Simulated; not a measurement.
## How far is this SnTe from the hull?

These are results of an electronic-structure code, DFT PBE, scalar-relativistic, plane waves, PAW, not measurements. All cells share a 420 eV cutoff and Γ-centred k meshes spaced at most about 0.3 Å⁻¹ (2π included). No spin polarisation.

The zero of energy is the elements' standard structures at the same level; no fitted shifts are applied. The references include grey tin.

Temperature and zero-point effects are left out. Weakly bound directions are ill-defined at this level, which has no dispersion term (P-3m1), and this can change margins and order among such cells. These runs have no spin–orbit coupling, which can matter for Te. The reference form of Te is held partly by dispersion forces, which this level lacks.

The competitors are the elements and 3 reference phases of this chemical system (from databases or known types: Sn3Te, SnTe, SnTe3), relaxed at the same level; other known phases may be missing.

The candidate was reached from: SnP type (P-3m1).

```
Sn Te
1.0
     4.20845    0.00000    0.00000
    -2.10423    3.64462    0.00000
     0.00000    0.00000   11.99411
Sn Te
2 2
Direct
  0.00000 0.00000 0.81396
  0.00000 0.00000 0.18604
  0.33333 0.66667 0.67444
  0.66667 0.33333 0.32556
```

Task: Is it stable, and against what?

Result: Not the lowest form: another structure of the same formula lies lower. Its formation energy is -0.170 eV/atom. The lowest competing phase at this composition is this:

| phase | space group | source | share of atoms | ΔE_f (eV/atom) |
| --- | --- | --- | --- | --- |
| SnTe | Fm-3m (No. 225) | Materials Project | 1.0000 | -0.288 |

The candidate lies 118 meV/atom above this phase. The candidate matches no cell in the subsets of the Crystallography Open Database and the Materials Project at hand. It is metastable at best. Whether it is a true minimum wasn't tested by phonons.
